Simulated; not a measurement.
One crystal and one scan (scan of one atom of the cell) at two levels, PBE (plane waves to 420 eV, PAW, scalar-relativistic) and r2SCAN (plane waves to 500 eV, PAW, scalar-relativistic), each from its own relaxed cell and on its own mesh. The cell shown is that of PBE.

Starting cell, MoSi2 (MoSi2 type, space group I4/mmm):

```
MoSi2
1.0
   -1.60850     1.60850     3.93661
    1.60850    -1.60850     3.93661
    1.60850     1.60850    -3.93661
Mo Si
1 2
Direct
  0.00000   0.00000   0.00000
  0.33511   0.33511   0.00000
  0.66489   0.66489   0.00000
```

Scan: atom 1 (Mo, nearest neighbour Si at 2.619 Å; its periodic images, 3.2 Å or more away, move with it) is displaced along Cartesian z, direction (0.000, 0.000, 1.000) in Cartesian axes, by s. The other atoms stay.

Energies are smeared free energies. MoSi2 is run without spin polarisation. MoSi2 was relaxed with its symmetry unable to fall. The PAW data are the program's earlier set. With partly filled bands, energies and forces of such displacements shift with the k mesh and the smearing. Percentages come from the unrounded values. Both scans cover s from -0.260 to 0.260 Å.

Results of PBE:

| Item | Value |
|---|---|
| Lattice constant a (Å) | 3.217 |
| Lattice constant c (Å) | 7.873 |
| Relaxed volume (Å³/atom) | 13.58 |
| Energy at s = 0.260 Å (meV/cell) | 436 |
| Force along the line at s = -0.260 Å (eV/Å) | 3.482 |
| Force constant k = d²E/ds² at s = 0 (finite differences) (eV/Å²) | 12.41 |
| Symmetry of the curve | even: the same for both signs |
| Shape of the curve | a single well with its minimum at or next to zero displacement |

Task: Estimate the r2SCAN values.

Result: 
```tsv
quantity	r2SCAN	PBE − r2SCAN
Lattice constant a (Å)	3.202	+0.015 (+0.5 %)
Lattice constant c (Å)	7.819	+0.054 (+0.7 %)
Relaxed volume (Å³/atom)	13.36	+0.22 (+1.6 %)
Energy at s = 0.260 Å (meV/cell)	478	-42 (-8.8 %)
Force along the line at s = -0.260 Å (eV/Å)	3.806	-0.324 (-8.5 %)
Force constant k = d²E/ds² at s = 0 (finite differences) (eV/Å²)	13.64	-1.23 (-9.0 %)
```

PBE gives the higher value for: lattice constant a; lattice constant c; relaxed volume. PBE gives the lower value for: energy at s = 0.260 Å; force along the line at s = -0.260 Å; force constant k = d²E/ds² at s = 0. Both give the same symmetry of the curve: even: the same for both signs.

(A displaced cell: forces are minus the slopes of the energy, force constants its curvatures, and phonons follow from these.)
